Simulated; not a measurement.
# Phonons of zincblende-structured CmAs

Method: PBEsol, scalar-relativistic; collinear spin; PAW, 420 eV, Gaussian smearing of 0.05 eV; PAW files: the program's generated set soft_2.

```cif
data_structure
_symmetry_space_group_name_H-M 'P 1'
_symmetry_Int_Tables_number 1
_cell_length_a 4.5859
_cell_length_b 4.5859
_cell_length_c 4.5859
_cell_angle_alpha 60.000
_cell_angle_beta 60.000
_cell_angle_gamma 60.000
_cell_volume 68.20
loop_
_atom_site_label
_atom_site_type_symbol
_atom_site_fract_x
_atom_site_fract_y
_atom_site_fract_z
_atom_site_occupancy
Cm1 Cm 0.00000 0.00000 0.00000 1
As1 As 0.25000 0.25000 0.25000 1
```

The start was a prototype's sites filled with these elements. The Crystallography Open Database lists the compound in space group Fm-3m (rock salt), so this is a trial structure.

Moments typed, the run going on from the state of an earlier one (μB, in the order of the atoms): 7.3, 0.0.

The spin moment ends at 7.00 μB for each cell as shown.

Force constants come from finite displacements in a 2×2×2 supercell (the unit cell's 6×6×6 k-mesh, folded to it); the long-range dipole term is included. Masses typed (u): Cm 247.0. Points in reciprocal vectors of this cell: Γ = (0.000, 0.000, 0.000), X = (-0.500, -0.500, 0.000), U = (-0.375, -0.375, 0.250), K = (-0.375, 0.000, 0.375), L = (0.000, 0.000, 0.500), W = (-0.500, -0.250, 0.250).

Frequencies at the named points (cm⁻¹, imaginary ones negative):
| point | ω (cm⁻¹) |
| --- | --- |
| Γ | 0 0 0 172 172 202 |
| X | 35 35 103 157 157 170 |
| U | 30 53 96 156 160 171 |
| K | 30 53 96 156 160 171 |
| L | 16 16 93 166 166 174 |
| W | 46 46 95 153 161 170 |

Question: Is the structure dynamically stable along this path, and where does the spectrum end?

Answer: Yes: no branch is imaginary beyond numerical noise. The highest frequency is 202 cm⁻¹, at Γ. Points that don't fit the supercell are interpolated. The lowest branch at L is only 16 cm⁻¹, so the structure is close to an instability there.

Question: What does the harmonic approximation give for the vibrational free energy, entropy and heat capacity?

Answer: Zero-point energy 20.1 meV/atom.
```tsv
T (K)	F_vib (meV/atom)	S (J/K per mole of atoms)	C_V (J/K per mole of atoms)
100	7.9	23.5	19.7
200	-25.0	38.7	23.4
300	-70.4	48.3	24.2
400	-124.3	55.4	24.5
500	-184.7	60.8	24.7
600	-250.1	65.4	24.8
700	-319.9	69.2	24.8
800	-393.3	72.5	24.8
900	-470.0	75.4	24.9
1000	-549.5	78.0	24.9
```

The highest mode, 202 cm⁻¹, is worth 290 K. At 300 K the heat capacity has reached 97 % of the classical limit 3R = 24.9 J/K per mole of atoms, since all modes lie under k_BT.

No spin–orbit coupling, a notable omission for heavy elements. Site moments are of spin, integrated over atomic spheres. No antiparallel order was tried.

Timing: the PBEsol phonon run behind this took 6.9 min (wall time) on 4 threads (processor not recorded). The program was a development build.
